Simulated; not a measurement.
Ti:
```
CELL_PARAMETERS angstrom
      0.00000     2.93226     2.93226
      2.93226     0.00000     2.93226
      2.93226     2.93226     0.00000
ATOMIC_POSITIONS crystal
  Ti 0.00000 0.00000 0.00000
  Ti 0.25000 0.25000 0.25000
```
Starting moments (μB, in the order of the atoms Ti Ti): 2.1 2.1.

Relaxed with PBEsol. Special points in fractions of this cell's reciprocal vectors: Γ (0.000, 0.000, 0.000); X (0.500, 0.000, 0.500); U (0.625, 0.250, 0.625); K (0.375, 0.375, 0.750); L (0.500, 0.500, 0.500); W (0.500, 0.250, 0.750).

Question: List the band energies nearest the Fermi level at these points for the unnamed program at the PBEsol level (PAW).

Answer: In eV from the Fermi level; about four levels below and three above (degenerate sets whole), none deeper than 8.9 eV; points with the same levels are listed once.

| k | below | above |
|---|---|---|
| Γ ↑ | -0.99 -0.99 -0.83 -0.83 -0.83 | 0.99 0.99 0.99 |
| X ↑ | -0.76 -0.76 -0.68 -0.68 | 0.97 0.97 2.79 2.79 |
| U ↑ | -1.69 -1.11 -0.89 -0.64 | 0.09 0.47 0.86 |
| L ↑ | -0.96 -0.96 -0.77 -0.77 -0.43 | 1.75 1.75 2.60 2.60 |
| W ↑ | -0.86 -0.86 -0.02 -0.02 | 0.24 0.24 3.02 3.02 |
| Γ ↓ | -4.00 | 0.42 0.42 1.01 1.01 1.01 |
| X ↓ | -0.88 -0.88 | 1.02 1.02 1.20 1.20 |
| U ↓ | -0.90 -0.59 | 0.61 0.80 1.20 |
| L ↓ | -1.04 -0.77 | 0.38 0.38 1.08 1.08 |
| W ↓ | -0.76 -0.76 | 0.96 0.96 1.54 1.54 |

Space group Fd-3m (diamond). The start of the workflow was typed in or built on a structure type; neither database checked (COD, Materials Project) lists it. It is not the phase usual at ambient conditions (space group No. 194). The cell was relaxed with PBEsol under the symmetry of its start. At this level the phase is mechanically unstable. Magnetic state: ferromagnetic, chosen from 4 collinear starts compared on coarse meshes (ties went to the first, and starts can fall back to one state), not a proven ground state.

Potentials: the earlier of the program's two PAW sets. The files were generated under PBE; for other functionals the program regenerates the frozen cores, and for LDA and PBEsol the local potential too.
